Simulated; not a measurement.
Data sheet: CoNiN₂ (DFT)

CoNiN₂:
```yaml
crystal:
  lattice:
    - [1.34417, 0.77606, 5.70868]
    - [-1.34417, 0.77606, 5.70868]
    - [0.00000, -1.55212, 5.70868]
  atoms:
    - { symbol: Co, position: [0.50000, 0.50000, 0.50000] }
    - { symbol: Ni, position: [0.00000, 0.00000, 0.00000] }
    - { symbol: N, position: [0.89631, 0.89631, 0.89631] }
    - { symbol: N, position: [0.10369, 0.10369, 0.10369] }
```

Space group R-3m (No. 166); conventional cell a = b = 2.6883 Å, c = 17.1260 Å, α = β = 90.00°, γ = 120.00°.

Method: plane-wave PAW PBEsol. Geometry: relaxed at this level of theory. Other levels are named where they apply.

### Cell and energy

* **Volume per atom**: 8.93 Å³
* **Density**: 6.77 g/cm³
* **Formation energy from the elements (no fitted shifts)**: 0.34 eV/atom

### Electronic structure

- Electronic character: metallic (no gap)
- Density of states at the Fermi level: 1.2 states/eV per atom (mean over ±0.08 eV)

### Magnetism

* **Magnetic order**: non-magnetic (starting moments vanished)

### Mechanics

Bulk modulus (Birch–Murnaghan fit): 228 GPa
Pressure derivative B′: 4.1

The start of the workflow was typed in or built on a structure type; neither database checked (COD, Materials Project) lists it. Whether it is the stable phase at ambient conditions was not checked. Symmetry was held in the PBEsol relaxation; whether a distortion lowers the energy is not shown. The workflow began spin-polarised and lost its moments. Its formation energy is positive at this level, so the cell may be metastable or incomplete. The references are the lowest solids computed at this level, not always the standard phases (solids in place of the gases).

Potentials: the earlier of the program's two PAW sets. The files were generated under PBE; for other functionals the program regenerates the frozen cores, and for LDA and PBEsol the local potential too.
